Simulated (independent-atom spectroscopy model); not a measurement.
X-ray reflectivity of InP / SiO₂

Calculated: specular X-ray reflectivity by Parratt recursion with Névot-Croce roughness and Henke factors; no beam divergence or background; θ is the grazing angle of incidence, not 2θ. Photon energy 17479.3 eV; layers from the top.

| layer | density (g/cm³) | thickness (nm) | roughness of its top (nm) |
| --- | --- | --- | --- |
| InP | 4.59 | 1.65 | 0.55 |
| SiO₂ | 2.2 | substrate | 0.55 |

```csv
θ (°),log₁₀ R
0.1,-0.22
0.15,-1.51
0.2,-2.00
0.25,-2.34
0.3,-2.61
0.35,-2.85
0.4,-3.07
0.45,-3.28
0.5,-3.49
0.55,-3.70
0.6,-3.91
0.65,-4.13
0.7,-4.36
0.75,-4.59
0.8,-4.84
0.85,-5.10
0.9,-5.38
0.95,-5.67
1,-5.98
1.05,-6.30
1.1,-6.64
1.15,-6.99
1.2,-7.30
1.25,-7.56
1.3,-7.74
1.35,-7.86
1.4,-7.97
1.45,-8.09
1.5,-8.23
1.55,-8.39
1.6,-8.56
1.65,-8.76
1.7,-8.98
```

The reflectivity stays below one half from 0.15° on. Away from its ends the grid shows no minima deeper than 0.02 in log₁₀ R, and log₁₀ R is -9.0 at 1.7°.
